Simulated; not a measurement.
NaNbO$_{3}$ in space group Pnma (No. 62; Na on 4c, Nb on 4a, O on 4c, O on 8d), DFT-PBEsol with PAW potentials. The conduction-band minimum lies at Γ, with 1 equivalent valley. Second derivatives d²E/dk² of the lowest band at one valley (eV·Å²), along Cartesian directions:

| direction | d²E/dk² |
|---|---|
| [100] | 15.11 |
| [010] | 24.95 |
| [001] | 12.57 |
| [110] | 20.03 |
| [101] | 12.86 |
| [011] | 18.76 |

Q: Find the principal effective masses, the density-of-states mass and the conductivity mass.

A: Off-diagonal terms follow from H_xy = H[110] − (H_xx + H_yy)/2, and m*/mₑ = 7.620 eV·Å² over each eigenvalue: 0.31, 0.49, 0.62. One valley's DOS mass (m₁m₂m₃)^(1/3) = 0.45, conductivity mass 3/(Σ 1/mᵢ) = 0.43 mₑ.

Q: What effective density of states Nc follows at 300 K for parabolic valleys?

A: Nc = 2.509e19 × 1 × (0.45)^(3/2) ≈ 7.6e18 cm⁻³.

The cell was relaxed with PBEsol under the symmetry of its start. The run is not spin-polarised. Scalar-relativistic: spin–orbit coupling is off unless named, which matters more the heavier the elements.

Potentials: the later of the program's two PAW sets.

Edges and masses are those of Kohn–Sham bands, whose gap is no quasiparticle gap.
